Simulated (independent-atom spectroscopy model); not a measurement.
## GaN: microprobe k-ratios

Material: GaN, density 6.15 g/cm³ (nominal value). k-ratios are calculated against notional pure-element standards by Monte Carlo with 8000 tracks; absorption is included, secondary fluorescence is not, and H to Be give no line. Absorption of lines under 1 keV comes from tables that are poor there, so their k-ratios are uncertain by tens of per cent; lines near an edge of the matrix are ill-defined too.

Beam 10 keV at normal incidence, take-off angle 40°.

| line | mass share (%) | k-ratio | k / mass fraction | escaping fraction | mean depth (nm) |
| --- | --- | --- | --- | --- | --- |
| Ga Lα | 83.3 | 0.764 | 0.92 | 0.81 | 150 |
| N Kα | 16.7 | 0.0912 | 0.55 | 0.32 | 160 |

Run: 0.31 s of CPU time on 1 thread of Intel(R) Xeon(R) Processor @ 2.60GHz (shared host), peak memory 0.87 GiB. The time includes the standards where they had not yet been cached.
